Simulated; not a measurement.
KNbO$_{3}$:
```
CELL_PARAMETERS angstrom
      3.95354     0.00000     0.00000
      0.00000     3.95354     0.00000
      0.00000     0.00000     3.95354
ATOMIC_POSITIONS crystal
  K  0.00000 0.00000 0.00000
  Nb 0.50000 0.50000 0.50000
  O  0.00000 0.50000 0.50000
  O  0.50000 0.50000 0.00000
  O  0.50000 0.00000 0.50000
```

Relaxed with LDA.

Task: Give the optical modes at the zone centre with their infrared and Raman activity from DFPT, DFT-LDA with PAW potentials.

Result: Transverse frequencies, without the LO–TO term; a row sums one degenerate level.

```tsv
ω (cm⁻¹)	degeneracy	IR ((D/Å)²/amu)	Raman (Å⁴/amu)	activity	symmetry
159i	3	232.44	0	IR	T1u
183	3	4.03	0	IR	T1u
232	3	0.00	0	silent	T2u
510	3	82.03	0	IR	T1u
```

Task: How high does the top mode go among those that the LO–TO term moves?

Result: 812 cm⁻¹ for q along x.

Space group Pm-3m (cubic perovskite). This is a known high-temperature phase of the composition, computed here at zero pressure and temperature. The cell was relaxed with LDA under the symmetry of its start. At this level the phase is dynamically unstable (imaginary phonons). No spin polarisation was allowed.

Potentials: the later of the program's two PAW sets.
